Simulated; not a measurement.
A starting guess for Be:

```
CELL_PARAMETERS angstrom
      2.29000     0.00000     0.00000
     -1.14500     1.98320     0.00000
      0.00000     0.00000     3.58843
ATOMIC_POSITIONS crystal
  Be 0.33333 0.66667 0.75000
  Be 0.66667 0.33333 0.25000
```

**Question.** What pressure does r²SCAN in a plane-wave PAW code find here?

**Answer.** -3.5 GPa.

**Question.** Cell and atoms are relaxed under the start's symmetry. What changes?

**Answer.** The volume shrinks by 2.9 % and the energy changes by -3 meV/atom; space group P6_3/mmc. Structure at the end of this first relaxation, on a 16×16×9 k-mesh:
```
CELL_PARAMETERS angstrom
      2.26494     0.00000     0.00000
     -1.13247     1.96150     0.00000
      0.00000     0.00000     3.56035
ATOMIC_POSITIONS crystal
  Be 0.33333 0.66667 0.75000
  Be 0.66667 0.33333 0.25000
```

The cell was relaxed with r²SCAN under the symmetry of its start.

Potentials: the later of the program's two PAW sets.
